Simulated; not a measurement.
PbI₂ (R-3m) was relaxed and computed twice (plane waves, PAW), once with PBE and once with r²SCAN+D4.

|  | run 1 | run 2 |
|---|---|---|
| cell | a = b = 4.675 Å, c = 47.085 Å, α = β = 90.00°, γ = 120.00° | a = b = 4.594 Å, c = 42.851 Å, α = β = 90.00°, γ = 120.00° |
| gap (eV) | 2.44 | 2.68 |
| ΔH_f (eV/atom) | -0.67 | -0.75 |
| electron conductivity mass (mₑ) | 0.38 | 0.36 |

Q: Which run used which functional?

A: Run 1 is PBE, run 2 is r²SCAN+D4.

Not the usual ambient phase: PbI2, R-3m (Pb on 3a, Pb on 3b, I on 6c, I on 6c). Weakly bound layers, chains or molecules computed without a dispersion correction, so cells and soft constants are ill determined: PbI2, R-3m (Pb on 3a, Pb on 3b, I on 6c, I on 6c) with PBE. All cells were relaxed under the symmetry of their starts (and spin orders); stability against distortions was not tested throughout. Spin–orbit coupling is left out wherever it is not named.

Potentials: the later of the program's two PAW sets.

The program is a plane-wave DFT code.

Formation energies count from the lowest solids of the elements computed at the same level, not from gases.
